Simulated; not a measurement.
Q: Each is relaxed and computed with an electronic-structure code at the PBEsol level (PAW). Which is the only metal?
A) BAs, P6_422 (B on 3c, As on 3d)
B) AlBN2, chalcopyrite
C) ZrB2, MoSi2 or CaC2 type
D) SrZrO3, R3c (Sr on 6a, Zr on 6a, O on 18b)

A: C, ZrB2, MoSi2 or CaC2 type. ZrB2: metal; BAs: gap 0.31 eV (indirect); SrZrO3: gap 3.76 eV (indirect); AlBN2: gap 2.69 eV (direct). Constructed cells (a structure type filled with these elements, in neither database checked): ZrB2, MoSi2 or CaC2 type. Typed or built starts, not in the databases checked: BAs, P6_422 (B on 3c, As on 3d); SrZrO3, R3c (Sr on 6a, Zr on 6a, O on 18b); AlBN2, chalcopyrite. Not the usual ambient phase: ZrB2, MoSi2 or CaC2 type; BAs, P6_422 (B on 3c, As on 3d); SrZrO3, R3c (the ambient phase is orthorhombic, Pnma). All cells were relaxed under the symmetry of their starts (and spin orders); stability against distortions was not tested throughout. Rows with no word on spin ran without spin polarisation. Spin–orbit coupling is left out wherever it is not named.

Potentials: the earlier of the program's two PAW sets. The files were generated under PBE; for other functionals the program regenerates the frozen cores, and for LDA and PBEsol the local potential too.
